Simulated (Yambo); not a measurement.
Consider the following.

```
CELL_PARAMETERS angstrom
      3.18832     0.00000     0.00000
     -1.59416     2.76117     0.00000
      0.00000     0.00000     5.29007
ATOMIC_POSITIONS crystal
  B  0.66667 0.33333 0.50041
  B  0.33333 0.66667 0.00041
  P  0.66667 0.33333 0.87459
  P  0.33333 0.66667 0.37459
```

Workflow: norm-conserving PBE (Quantum ESPRESSO, 76 Ry, no spin-orbit coupling), then G0W0 in Yambo (6×6×4 Γ-centred k mesh, 84 bands and a 8 Ry block in the screening, 84 bands in G with the Bruneval-Gonze terminator, plasmon pole fitted at 27.2 eV).

Question: Give the PBE and G0W0 gaps between the band edges found on this mesh, and say where the edges lie.

Answer: Edges: Γ → K. PBE: 1.04 eV; G0W0: 1.66 eV. Nearest settings tried, and what they do to the gap: 29 bands in W, 29 bands in G: +8 meV; 1 Ry block (9 vectors against 147): -251 meV. Not varied: mesh. So the settings aren't converged at that level. 

Geometry of the Materials Project entry, not relaxed at this level.

This is not the ordinary phase of the substance; no match was found in the copy of COD used, and its stability was not checked.
